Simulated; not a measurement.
**Bi2Te2PbS2: ²⁰⁹Bi NMR of the central transition**

Cell: a COD entry (perhaps calculated rather than measured) whose atoms were relaxed with PBE, the cell held.

Space group R-3m:H (No. 166); a = 4.2722, c = 80.7301 Å, γ = 120.00°.

```
site  Wyckoff  site symmetry       x       y       z
 Bi1       6c             3m  0.0000  0.0000  0.9363
 Bi3       6c             3m  0.0000  0.0000  0.1452
 Te5       6c             3m  0.0000  0.0000  0.5808
 Te7       6c             3m  0.0000  0.0000  0.7897
  Pb       6c             3m  0.0000  0.0000  0.6456
 S11       6c             3m  0.0000  0.0000  0.2913
 S13       3a            -3m  0.0000  0.0000  0.0000
 S14       3b            -3m  0.0000  0.0000  0.5000
```

One atom of each set is listed; the run and its k-mesh use a cell of 14 atoms with edges of 27.02, 27.02, 27.02 Å.

Level of theory: DFT, r2SCAN, plane waves and PAW, scalar-relativistic, 500 eV cutoff, Γ-centred 8×8×8 k-points, Fermi–Dirac smearing 0.02 eV.

²⁰⁹Bi has I = 9/2 and Q = -516.0 mb (Pyykkö 2018); at 14.1 T its Larmor frequency is ν₀ = 98.2 MHz (from the bare nuclear moment; shielding lowers the observed one by a per cent or two). Only the quadrupole interaction is simulated: positions count from each site's isotropic chemical shift, and J coupling is left out, as are shift anisotropy and dipolar coupling, which fast spinning averages.

The Bi sites: Bi1 (2 atoms; 3 S at 3.02 Å, 3 Te at 3.05 Å); Bi3 (2 atoms; 3 S at 3.01 Å, 3 Te at 3.05 Å).

Fitted components of the simulated spectrum:

```tsv
component	|C_Q| (MHz)	η
A	9.40	0.00
B	11.2	0.00
```

Q: Which site most likely gives which component?

A: By the calculation, A is Bi3, B is Bi1. An axis of threefold or higher order runs through Bi3 and Bi1, so V_zz lies along it and η is zero.

Spin–orbit coupling is left out, which by the program's warning shifts gradients at and beside heavy atoms such as Bi by some per cent, and by up to a factor of two. Newer work puts Q(²⁰⁹Bi) near −420 mb, which would lower these couplings by about a fifth. With a gap of 0.6 eV on this mesh, small gradients can still move by 0.1 × 10²¹ V/m² or more as the k-mesh gets denser.

Run time: a run of the calculation behind this (14 atoms in its input) needed 17 min on one thread of Arm Neoverse N1, with a peak memory of 2.8 GiB. Command: `dft run input.yaml --threads 1 --pin off --max-ram 3072MiB --backend cpu --events-out ev --progress --plain --runs-dir out`. The host was shared, so the time is rough. The program was a development build.
